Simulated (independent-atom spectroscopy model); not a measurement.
## X-ray reflectivity of Nb₂O₅ / SrTiO₃

Simulated: specular X-ray reflectivity by Parratt recursion with Névot-Croce roughness and Henke factors; no beam divergence or background; θ is the grazing angle of incidence, not 2θ. Photon energy 8047.8 eV; layers from the top.

| layer | density (g/cm³) | thickness (nm) | roughness of its top (nm) |
| --- | --- | --- | --- |
| Nb₂O₅ | 4.08 | 17 | 0.76 |
| SrTiO₃ | 5.12 | substrate | 0.72 |

(θ (°), log₁₀ R): (0.100, -0.01), (0.150, -0.02), (0.200, -0.04), (0.250, -0.07), (0.300, -0.34), (0.350, -1.06), (0.400, -1.37), (0.450, -2.04), (0.500, -2.39), (0.550, -2.25), (0.600, -2.37), (0.650, -2.74), (0.700, -3.22), (0.750, -3.19), (0.800, -3.10), (0.850, -3.24), (0.900, -3.60), (0.950, -4.00), (1.000, -3.92), (1.050, -3.82), (1.100, -3.95), (1.150, -4.31), (1.200, -4.70), (1.250, -4.61), (1.300, -4.50), (1.350, -4.62), (1.400, -4.96), (1.450, -5.38), (1.500, -5.31), (1.550, -5.18), (1.600, -5.28), (1.650, -5.61), (1.700, -6.06), (1.750, -6.04), (1.800, -5.89), (1.850, -5.95), (1.900, -6.26), (1.950, -6.75), (2.000, -6.81), (2.050, -6.62), (2.100, -6.66), (2.150, -6.95), (2.200, -7.46), (2.250, -7.63), (2.300, -7.41), (2.350, -7.41), (2.400, -7.67), (2.450, -8.19), (2.500, -8.50), (2.550, -8.24), (2.600, -8.21), (2.650, -8.43), (2.700, -8.94)

The reflectivity stays below one half from 0.3° on. Away from its ends the grid shows 9 minima deeper than 0.02 in log₁₀ R, and log₁₀ R is -8.9 at 2.7°.
